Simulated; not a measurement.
Input file for the program:

Input:
```yaml
crystal:
  lattice:
    - [5.4182904665, 0.0, 0.0]
    - [-2.7091452332, 4.692377189, 0.0]
    - [0.0, 0.0, 8.6942255625]
  atoms:
    - { symbol: Zn, position: [0.0, 0.5, 0.0] }
    - { symbol: Zn, position: [0.5, 0.5, 0.0] }
    - { symbol: Zn, position: [0.5, 0.0, 0.0] }
    - { symbol: Zn, position: [0.3200688202, 0.1600344101, 0.2414108813] }
    - { symbol: Zn, position: [0.6799311798, 0.8399655899, 0.7585891187] }
    - { symbol: Zn, position: [0.8399655899, 0.1600344101, 0.2414108813] }
    - { symbol: Zn, position: [0.1600344101, 0.8399655899, 0.7585891187] }
    - { symbol: Zn, position: [0.8399655899, 0.6799311798, 0.2414108813] }
    - { symbol: Zn, position: [0.1600344101, 0.3200688202, 0.7585891187] }
    - { symbol: Ga, position: [0.0, 0.5, 0.5] }
    - { symbol: Ga, position: [0.5, 0.5, 0.5] }
    - { symbol: Ga, position: [0.5, 0.0, 0.5] }
    - { symbol: Mo, position: [0.6666666667, 0.3333333333, 0.7394590159] }
    - { symbol: Mo, position: [0.3333333333, 0.6666666667, 0.2605409841] }
kpoints:
  mp_grid: { grid: [9, 9, 5] }
hamiltonian:
  xc: r2scan
  pseudopotentials: { kind: paw }
scf:
  occupations: { method: gaussian, width: 0.1 }
relax:
  f_tol: 0.01
  max_steps: 60
  cell: { stress_tol: 0.015 }
output: { eigenvalues: true }
```

Output (shortened):

```
Pseudopotential: Zn, paw, valence charge 12
Pseudopotential: Ga, paw, valence charge 13
Pseudopotential: Mo, paw, valence charge 14
Functional definition: r2SCAN
Crystal: 14 atoms, lattice volume = 221.048 Å³
Basis set: ecut = 500 eV, 5611 PW (Γ), exchange–correlation on 160×160×256 points (64 copies of the dense FFT grid, shifted against one another)
Bands: 105, of which v1, the nominal top of the filled ones, is band 88 counted from 1 (87 counted from 0)
Symmetry: 12 space group operations
Space group: P-3m1 (ITA 164), of the structure as read, at distance tolerance 6.0e-5 Å
k-points: 50 of 405
SCF iter   1: F=—  HF=-51238.951849 eV  |F-HF|=—  |Δ(HF+E_count)|=         —  Δρ=2.13e-2  dr2=1.26e0  dr2_τ=6.76e-2  ethr=1.77e-3  ⟨swp⟩=5.8  Hψ=20672  notcnv=0  defer=27
preconditioner: auto → LDOS
SCF iter   2: F=—  HF=-51239.553440 eV  |F-HF|=—  |Δ(HF+E_count)|=   6.02e-1  Δρ=3.43e-2  dr2=2.70e0  dr2_τ=1.72e-1  ethr=7.22e-4  ⟨swp⟩=3.0  Hψ=10756  notcnv=0  defer=490  recentre
SCF iter   3: F=—  HF=-51238.767605 eV  |F-HF|=—  |Δ(HF+E_count)|=   7.86e-1  Δρ=4.67e-3  dr2=2.78e-2  dr2_τ=3.73e-4  ethr=7.22e-4  ⟨swp⟩=2.8  Hψ=9989  notcnv=0  defer=484
SCF iter   4: F=—  HF=-51238.759686 eV  |F-HF|=—  |Δ(HF+E_count)|=   7.92e-3  Δρ=7.71e-4  dr2=9.84e-4  dr2_τ=1.76e-4  ethr=1.59e-5  ⟨swp⟩=2.0  Hψ=8727  notcnv=0  defer=484
SCF iter   5: F=—  HF=-51238.759871 eV  |F-HF|=—  |Δ(HF+E_count)|=   1.85e-4  Δρ=1.72e-4  dr2=4.61e-5  dr2_τ=2.28e-6  ethr=5.62e-7  ⟨swp⟩=2.0  Hψ=8903  notcnv=0  defer=484
SCF iter   6: F=—  HF=-51238.759993 eV  |F-HF|=—  |Δ(HF+E_count)|=   1.22e-4  Δρ=6.73e-5  dr2=7.97e-6  dr2_τ=3.17e-7  ethr=2.64e-8  ⟨swp⟩=2.0  Hψ=9052  notcnv=0  defer=484
SCF iter   7: F=—  HF=-51238.760010 eV  |F-HF|=—  |Δ(HF+E_count)|=   1.71e-5  Δρ=3.02e-5  dr2=2.84e-6  dr2_τ=9.59e-8  ethr=4.55e-9  ⟨swp⟩=2.0  Hψ=8783  notcnv=0  defer=484
SCF iter   8: F=—  HF=-51238.760012 eV  |F-HF|=—  |Δ(HF+E_count)|=   1.52e-6  Δρ=1.47e-5  dr2=3.79e-7  dr2_τ=8.25e-9  ethr=1.62e-9  ⟨swp⟩=2.0  Hψ=8305  notcnv=0  defer=484
SCF iter   9: F=-51238.760012 eV  HF=-51238.760012 eV  |F-HF|=6.14e-8  |Δ(HF+E_count)|=   1.66e-7  Δρ=5.24e-6  dr2=4.91e-8  dr2_τ=1.06e-9  ethr=5.71e-11  ⟨swp⟩=11.3  Hψ=28499  notcnv=0
SCF 1 converged in 9 iterations: F = -51238.760012 eV  dr2 = 4.91e-8
relax step   1: F+E_penalty+E_count = -51238.76001182 eV  Δ(F+E_penalty+E_count) = +0.000e0 eV  max|allowed force component| = 2.399e-2 eV/Å  Δτ_max = 0.0000 Å  P = -0.004 GPa  Ω = 221.048 Å³  (9 SCF iters, dr2 threshold 1.00e-7 eV, accepted)
Crystal: 14 atoms, lattice volume = 221.093 Å³
Basis set: ecut = 500 eV, 5623 PW (Γ), exchange–correlation on 160×160×256 points (64 copies of the dense FFT grid, shifted against one another)
iter 1 solved again at ethr=7.69e-8 eV; its pass at ethr=3.10e-3 eV (dr2=1.34e-4 eV) is discarded
SCF iter   1: F=—  HF=-51238.759662 eV  |F-HF|=—  |Δ(HF+E_count)|=         —  Δρ=2.11e-4  dr2=1.46e-4  dr2_τ=6.78e-4  ethr=7.69e-8  ⟨swp⟩=3.0  Hψ=21548  notcnv=0
preconditioner: auto → LDOS
SCF iter   2: F=—  HF=-51238.760484 eV  |F-HF|=—  |Δ(HF+E_count)|=   8.22e-4  Δρ=1.89e-4  dr2=1.58e-4  dr2_τ=3.00e-6  ethr=7.69e-8  ⟨swp⟩=2.2  Hψ=9671  notcnv=0
SCF iter   3: F=—  HF=-51238.760441 eV  |F-HF|=—  |Δ(HF+E_count)|=   4.25e-5  Δρ=5.37e-5  dr2=5.68e-6  dr2_τ=1.41e-7  ethr=7.69e-8  ⟨swp⟩=2.0  Hψ=8483  notcnv=0
SCF iter   4: F=—  HF=-51238.760561 eV  |F-HF|=—  |Δ(HF+E_count)|=   1.19e-4  Δρ=4.22e-5  dr2=3.18e-6  dr2_τ=1.85e-8  ethr=3.25e-9  ⟨swp⟩=2.0  Hψ=9239  notcnv=0
SCF iter   5: F=—  HF=-51238.760560 eV  |F-HF|=—  |Δ(HF+E_count)|=   9.74e-7  Δρ=1.44e-5  dr2=2.86e-7  dr2_τ=5.29e-9  ethr=1.82e-9  ⟨swp⟩=2.0  Hψ=9236  notcnv=0
SCF iter   6: F=-51238.760560 eV  HF=-51238.760560 eV  |F-HF|=1.62e-8  |Δ(HF+E_count)|=   6.18e-8  Δρ=3.04e-6  dr2=2.67e-8  dr2_τ=7.15e-10  ethr=6.80e-11  ⟨swp⟩=6.4  Hψ=23328  notcnv=0
SCF 2 converged in 6 iterations: F = -51238.760560 eV  dr2 = 2.67e-8
relax step   2: F+E_penalty+E_count = -51238.76055981 eV  Δ(F+E_penalty+E_count) = -5.480e-4 eV  max|allowed force component| = 9.311e-3 eV/Å  Δτ_max = 0.0023 Å  P = -0.018 GPa  Ω = 221.093 Å³  energy of the carried Pulay correction = -1.530e-5 eV  (6 SCF …
Crystal: 14 atoms, lattice volume = 221.049 Å³
iter 1 solved again at ethr=3.23e-8 eV; its pass at ethr=3.10e-3 eV (dr2=5.64e-5 eV) is discarded
SCF iter   1: F=—  HF=-51238.760278 eV  |F-HF|=—  |Δ(HF+E_count)|=         —  Δρ=9.51e-5  dr2=5.44e-5  dr2_τ=1.47e-4  ethr=3.23e-8  ⟨swp⟩=2.6  Hψ=20562  notcnv=0
preconditioner: auto → LDOS
SCF iter   2: F=—  HF=-51238.760525 eV  |F-HF|=—  |Δ(HF+E_count)|=   2.48e-4  Δρ=1.21e-4  dr2=8.76e-5  dr2_τ=1.12e-6  ethr=3.11e-8  ⟨swp⟩=2.2  Hψ=8548  notcnv=0
SCF iter   3: F=—  HF=-51238.760507 eV  |F-HF|=—  |Δ(HF+E_count)|=   1.87e-5  Δρ=3.47e-5  dr2=4.77e-6  dr2_τ=2.66e-8  ethr=3.11e-8  ⟨swp⟩=2.0  Hψ=8435  notcnv=0
SCF iter   4: F=—  HF=-51238.760635 eV  |F-HF|=—  |Δ(HF+E_count)|=   1.28e-4  Δρ=2.42e-5  dr2=1.15e-6  dr2_τ=9.44e-9  ethr=2.73e-9  ⟨swp⟩=2.0  Hψ=8445  notcnv=0
SCF iter   5: F=—  HF=-51238.760635 eV  |F-HF|=—  |Δ(HF+E_count)|=   7.97e-8  Δρ=1.13e-5  dr2=6.28e-7  dr2_τ=4.42e-9  ethr=6.58e-10  ⟨swp⟩=2.0  Hψ=8498  notcnv=0
SCF iter   6: F=—  HF=-51238.760635 eV  |F-HF|=—  |Δ(HF+E_count)|=   1.05e-7  Δρ=4.26e-6  dr2=1.18e-7  dr2_τ=5.89e-10  ethr=3.59e-10  ⟨swp⟩=2.9  Hψ=8531  notcnv=0
SCF iter   7: F=—  HF=-51238.760635 eV  |F-HF|=—  |Δ(HF+E_count)|=   1.93e-8  Δρ=1.09e-6  dr2=7.98e-9  dr2_τ=1.69e-11  ethr=6.75e-11  ⟨swp⟩=2.2  Hψ=8287  notcnv=0
SCF iter   8: F=-51238.760635 eV  HF=-51238.760635 eV  |F-HF|=2.04e-10  |Δ(HF+E_count)|=   1.07e-9  Δρ=3.35e-7  dr2=5.32e-10  dr2_τ=4.36e-12  ethr=1.00e-12  ⟨swp⟩=3.0  Hψ=23154  notcnv=0
SCF 3 converged in 8 iterations: F = -51238.760635 eV  dr2 = 5.32e-10
relax step   3: F+E_penalty+E_count = -51238.76063464 eV  Δ(F+E_penalty+E_count) = -7.483e-5 eV  max|allowed force component| = 5.789e-4 eV/Å  Δτ_max = 0.0017 Å  P = +0.006 GPa  Ω = 221.049 Å³  energy of the carried Pulay correction = -2.688e-7 eV  (8 SCF …
Crystal: 14 atoms, lattice volume = 221.049 Å³
iter 1 solved again at ethr=4.39e-7 eV; its pass at ethr=3.10e-3 eV (dr2=7.69e-4 eV) is discarded
SCF iter   1: F=—  HF=-51238.760461 eV  |F-HF|=—  |Δ(HF+E_count)|=         —  Δρ=4.89e-5  dr2=9.76e-8  dr2_τ=1.76e-8  ethr=4.39e-7  ⟨swp⟩=3.0  Hψ=32831  notcnv=0
preconditioner: auto → LDOS
SCF iter   2: F=—  HF=-51238.760629 eV  |F-HF|=—  |Δ(HF+E_count)|=   1.68e-4  Δρ=2.02e-6  dr2=9.05e-9  dr2_τ=2.98e-10  ethr=5.58e-11  ⟨swp⟩=3.2  Hψ=14047  notcnv=0
SCF iter   3: F=—  HF=-51238.760629 eV  |F-HF|=—  |Δ(HF+E_count)|=   3.22e-9  Δρ=2.43e-6  dr2=1.03e-8  dr2_τ=1.53e-10  ethr=5.17e-12  ⟨swp⟩=2.0  Hψ=9250  notcnv=0
SCF iter   4: F=—  HF=-51238.760629 eV  |F-HF|=—  |Δ(HF+E_count)|=   3.31e-9  Δρ=7.04e-7  dr2=7.28e-10  dr2_τ=1.00e-11  ethr=5.17e-12  ⟨swp⟩=2.0  Hψ=8438  notcnv=0
SCF iter   5: F=—  HF=-51238.760629 eV  |F-HF|=—  |Δ(HF+E_count)|=  2.69e-10  Δρ=1.20e-7  dr2=3.71e-11  dr2_τ=1.11e-12  ethr=1.00e-12  ⟨swp⟩=2.0  Hψ=8259  notcnv=0
SCF iter   6: F=-51238.760629 eV  HF=-51238.760629 eV  |F-HF|=1.46e-11  |Δ(HF+E_count)|=  7.28e-12  Δρ=3.78e-8  dr2=3.48e-12  dr2_τ=7.43e-14  ethr=1.00e-12  ⟨swp⟩=7.2  Hψ=27755  notcnv=0
SCF 4 converged in 6 iterations: F = -51238.760629 eV  dr2 = 3.48e-12
relax step   4: F+E_penalty+E_count = -51238.76062883 eV  Δ(F+E_penalty+E_count) = +5.804e-6 eV  max|allowed force component| = 5.809e-4 eV/Å  Δτ_max = 0.0000 Å  P = +0.006 GPa  Ω = 221.049 Å³  stress off target by 8.72e-3 GPa  SCF on the basis re-selected at …
basis re-selected at this cell: Δ(F+E_penalty+E_count) = +5.804e-6 eV, ΔP =  0.000 GPa vs the last step
the relaxation is at rest under the 12 symmetry operations that the run kept from its start: a minimum is not shown …
SCF converged after 6 iterations
Free energy (F): -51238.760629 eV
Harris-Foulkes:  -51238.760629 eV  (|F-HF|=1.46e-11)
Internal energy: -51238.745293 eV  (E = F + TS)
E sigma→0 (E₀):  -51238.752961 eV
Entropy (-TS):   -0.015336 eV (-1.095 meV/atom)
Fermi energy:    12.144775 eV
--- Per-component energies (eV) ---
  E_band       = 111.817154
  E_kinetic    = 2405.839936
  E_local      = -21669.019268  (includes V_loc(G=0)·N_el)
  E_nonlocal   = 7079.240779
  E_hartree    = 9294.593290
  E_xc         = -1670.558690
  E_vxc        = -1191.994153  (∫ρ·V_xc dr)
  E_paw        = -29048.070331  (= ΣΔE_a)
  E_vpaw       = -5174.564329  (= ΣTr[D̂ρ^β])
  E_aug_tail   = -0.000564  (compensation charges beyond the density's cutoff)
  E_vtau       = 73.128164  (kinetic-family band-sum trace: ∫τ·v_τ [+ j·A + Jᵃ·Aᵃ] dr)
  E_ewald      = -17626.725259
  E_core_change = -4.045185  (= ΣΔE_core)
  E_smearing   = -0.015336  (= −TS)
  E_closure    = 0.000000  (closes the sum)
  Σ components = -51238.760629   (vs F -51238.760629, Δ=0.00e0)
  [band-id]    e_kinetic+e_local+e_nonlocal+2·e_hartree+e_vxc+e_vpaw+e_augmentation_tail+e_vtau = 111.817144   (vs E_band 111.817154, Δ=-1.04e-5)
--- Forces (eV/Å), atoms counted from 1 ---
  atom   1  Zn     0.00000000     0.00000000     0.00000000
  atom   2  Zn     0.00000000     0.00000000     0.00000000
  atom   3  Zn     0.00000000     0.00000000     0.00000000
  atom   4  Zn    -0.00036351    -0.00020987    -0.00010581
  atom   5  Zn     0.00036351     0.00020987     0.00010581
  atom   6  Zn     0.00036351    -0.00020987    -0.00010581
  atom   7  Zn    -0.00036351     0.00020987     0.00010581
  atom   8  Zn     0.00000000     0.00041974    -0.00010581
  atom   9  Zn     0.00000000    -0.00041974     0.00010581
  atom  10  Ga     0.00000000     0.00000000     0.00000000
  atom  11  Ga     0.00000000     0.00000000     0.00000000
  atom  12  Ga     0.00000000     0.00000000     0.00000000
  atom  13  Mo     0.00000000     0.00000000    -0.00058087
  atom  14  Mo     0.00000000     0.00000000     0.00058087
  max |Σ_I F_I| component: 8.37e-18 eV/Å
--- Stress (GPa, compression-positive) ---
        0.003991       0.000000       0.000000
        0.000000       0.003991       0.000000
        0.000000       0.000000       0.008722
  P = ⅓ Tr σ = 0.0056 GPa (0.056 kbar)
--- Band table (eV; the first three rows and the last of 50) ---
  k-point 0: bands = ["-50.6111", "-50.6110", "-24.0415", "-24.0348", "-23.9961", "-23.9961", "-23.9942", "-23.9942", "-3.8817", "-3.7837", "-3.7837", "-3.6715", "-3.5621", "-3.5621", "-3.5493", "-3.4521", "-3.4521", "-3.4139", "-3.3735", "-3.3735", …
  k-point 1: bands = ["-50.6111", "-50.6110", "-24.0410", "-24.0352", "-23.9960", "-23.9960", "-23.9943", "-23.9943", "-3.8817", "-3.7837", "-3.7837", "-3.6715", "-3.5621", "-3.5621", "-3.5492", "-3.4521", "-3.4521", "-3.4138", "-3.3735", "-3.3735", …
  k-point 2: bands = ["-50.6111", "-50.6110", "-24.0401", "-24.0362", "-23.9958", "-23.9958", "-23.9946", "-23.9946", "-3.8817", "-3.7837", "-3.7837", "-3.6714", "-3.5621", "-3.5621", "-3.5490", "-3.4520", "-3.4520", "-3.4138", "-3.3735", "-3.3735", …
  k-point 49: bands = ["-50.6110", "-50.6110", "-24.0382", "-24.0382", "-23.9981", "-23.9973", "-23.9973", "-23.9970", "-3.7278", "-3.6469", "-3.6469", "-3.5628", "-3.5628", "-3.5446", "-3.5446", "-3.5244", "-3.4663", "-3.4590", "-3.4590", "-3.4095", …
--- Relaxed structure (3 steps of the walk, 3 accepted, 1 SCFs on fresh bases) ---
  F+E_penalty+E_count = -51238.76062883 eV   max|allowed force component| = 5.809e-4 eV/Å   (the final SCF, on the basis selected at the relaxed cell)
  cell:  # Å, volume = 221.0485 Å³
    - [5.42235571250077, -2.888911168620913e-11, 0.0]
    - [-2.7111778562253663, 4.695897795395782, -2.0406526896059395e-19]
    - [-1.198530097374669e-19, -4.472975217612036e-19, 8.681225201540409]
  atoms:
    - { symbol: Zn, position: [0.0, 0.5, 0.0] }
    - { symbol: Zn, position: [0.4999999999999999, 0.4999999999999999, 0.0] }
    - { symbol: Zn, position: [0.5, 0.0, 0.0] }
    - { symbol: Zn, position: [0.31944618033711625, 0.1597230901685581, 0.2410954166389997] }
    - { symbol: Zn, position: [0.6805538196628835, 0.8402769098314417, 0.758904583361] }
    - { symbol: Zn, position: [0.8402769098314419, 0.1597230901685581, 0.2410954166389997] }
    - { symbol: Zn, position: [0.15972309016855812, 0.8402769098314417, 0.758904583361] }
    - { symbol: Zn, position: [0.8402769098314418, 0.6805538196628836, 0.2410954166389997] }
    - { symbol: Zn, position: [0.15972309016855812, 0.31944618033711625, 0.758904583361] }
    - { symbol: Ga, position: [0.0, 0.5, 0.49999999999999994] }
    - { symbol: Ga, position: [0.4999999999999999, 0.4999999999999999, 0.49999999999999994] }
    - { symbol: Ga, position: [0.5, 0.0, 0.49999999999999994] }
    - { symbol: Mo, position: [0.6666666666666666, 0.33333333333333326, 0.7393083811901592] }
    - { symbol: Mo, position: [0.3333333333333333, 0.6666666666666666, 0.26069161880984054] }
```

Cost: roughly 8 core-minutes on shared cores.

The workflow started from a Materials Project entry (that database holds measured and hypothetical structures alike); the Crystallography Open Database copy checked does not list it. Its standing as an ambient phase is unchecked. The r²SCAN relaxation kept the symmetry of its start; its stability against distortions is not shown here. No spin polarisation was allowed. Scalar-relativistic: spin–orbit coupling is off unless named, which matters more the heavier the elements.

Potentials: the later of the program's two PAW sets.

The program is a plane-wave DFT code.
